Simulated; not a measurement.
AgPt:
```
AgPt
1.0
    2.74691     0.00000     0.00000
    0.00000     2.74691     0.00000
    0.00000     0.00000     4.16935
Ag Pt
1 1
Direct
  0.00000   0.00000   0.00000
  0.50000   0.50000   0.50000
```

Relaxed with PBEsol. Special points in fractions of this cell's reciprocal vectors: Γ (0.000, 0.000, 0.000); X (0.000, 0.500, 0.000); M (0.500, 0.500, 0.000); Z (0.000, 0.000, 0.500); R (0.000, 0.500, 0.500); A (0.500, 0.500, 0.500).

### Question
List the band energies nearest the Fermi level at these points for DFT-PBEsol with PAW potentials.

### Answer
In eV from the Fermi level; about four levels below and three above (degenerate sets whole), none deeper than 8.9 eV; … stands for higher levels left out; points with the same levels are listed once.

| k | below | above |
|---|---|---|
| Γ | -2.82 -2.55 -0.16 -0.16 | 0.15 1.32 7.46 |
| X | -3.38 -3.23 -1.69 -0.69 | 0.44 2.71 9.56 |
| M | -1.85 -0.80 -0.80 -0.22 | 1.41 2.57 2.57 |
| Z | -2.77 -2.53 -1.08 -1.08 | 0.07 15.17 … |
| R | -0.98 -0.23 -0.09 -0.03 | 0.03 4.95 6.17 |
| A | -3.62 -3.62 -3.36 -1.96 -1.22 | 1.41 7.15 7.15 |

Space group P4/mmm (L1₀ or tetragonal B2). The start of the workflow was typed in or built on a structure type; neither database checked (COD, Materials Project) lists it. Its standing as an ambient phase is unchecked. The cell was relaxed with PBEsol under the symmetry of its start; whether a distortion lowers the energy is not shown. The run is not spin-polarised. Spin–orbit coupling is left out wherever it is not named.

Potentials: the earlier of the program's two PAW sets. The files were generated under PBE; for other functionals the program regenerates the frozen cores, and for LDA and PBEsol the local potential too.
